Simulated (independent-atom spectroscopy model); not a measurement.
Calculated: specular X-ray reflectivity by Parratt recursion with Névot-Croce roughness and Henke factors; no beam divergence or background; θ is the grazing angle of incidence, not 2θ. Photon energy 17479.3 eV (λ = 0.7093 Å).

**Question.** A film of ZnSe lies on Al₂O₃ (density 3.95 g/cm³, roughness 0.49 nm). What thickness, density and surface roughness give this curve?

(θ (°), log₁₀ R): (0.080, -0.03), (0.110, -0.06), (0.140, -0.30), (0.170, -1.06), (0.200, -1.62), (0.230, -1.74), (0.260, -2.15), (0.290, -2.48), (0.320, -2.49), (0.350, -2.67), (0.380, -3.02), (0.410, -3.11), (0.440, -3.11), (0.470, -3.32), (0.500, -3.59), (0.530, -3.59), (0.560, -3.61), (0.590, -3.83), (0.620, -4.04), (0.650, -4.01), (0.680, -4.04), (0.710, -4.26), (0.740, -4.42), (0.770, -4.38), (0.800, -4.43), (0.830, -4.64), (0.860, -4.77), (0.890, -4.73), (0.920, -4.80), (0.950, -4.99), (0.980, -5.09), (1.010, -5.07), (1.040, -5.15), (1.070, -5.33), (1.100, -5.41), (1.130, -5.40), (1.160, -5.48), (1.190, -5.65), (1.220, -5.72), (1.250, -5.72), (1.280, -5.81), (1.310, -5.97), (1.340, -6.03), (1.370, -6.05), (1.400, -6.14), (1.430, -6.28), (1.460, -6.34), (1.490, -6.37), (1.520, -6.47), (1.550, -6.60)

**Answer.** The curve was made with thickness 17.1 nm, density 5.08 g/cm³ and roughness 0.35 nm. In a fit the fringe spacing fixes the thickness, the fringe contrast, and the critical angle where the film's is the higher one, the density, and the decay at high angle the roughness. Three successive clear minima on this grid, from 0.74° to 0.98°, give λ/(2Δsin θ) ≈ 17 nm without a refraction correction.
